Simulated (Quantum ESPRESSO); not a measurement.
```
Be2CsBF2O3
1.0
    2.24127     1.29399     7.37185
   -2.24127     1.29399     7.37185
    0.00000    -2.58799     7.37185
Cs Be B O F
1 2 1 3 2
Direct
  0.00000   0.00000   0.00000
  0.80807   0.80807   0.80807
  0.19193   0.19193   0.19193
  0.50000   0.50000   0.50000
  0.19133   0.80867   0.50000
  0.50000   0.19133   0.80867
  0.80867   0.50000   0.19133
  0.73762   0.73762   0.73762
  0.26238   0.26238   0.26238
```
The geometry is a computed Materials Project entry, not a measured one. It is CsBe2BO3F2 in R32; whether this form has been observed was not checked. Stability against distortions was not tested. Forces on the atoms reach 0.12 eV/Å at this level.

A lattice sum over point charges, one formal value an element (Cs +1, Be +2, B +3, O -2, F -1), with no Sternheimer factor, costs far less than a self-consistent run. Taken along the main axis of each site's self-consistent tensor, it gives:

| site | V along that axis, point charges (a.u.) |
|---|---|
| B (atom 4) | 0.287 |
| O (atoms 5, 6, 7) | 0.275 |
| F (atoms 8, 9) | 0.121 |

**Question.** How do the values of PBE PAW (JTH datasets; density from pw.x of a modified build of Quantum ESPRESSO, gradients reconstructed from it by a script) compare?

**Answer.** 
| site | Vzz, PAW (a.u.) | PAW over point charges |
|---|---|---|
| B | 0.317 | 1.1 |
| O | 0.624 | 2.3 |
| F | 0.622 | 5.1 |
  Cores are frozen. Against all-electron runs on small test molecules, this scheme's |Vzz| missed by +19 % on B, −2 to +6 % on O, −6 to +4 % (−29 % in KF) on F.
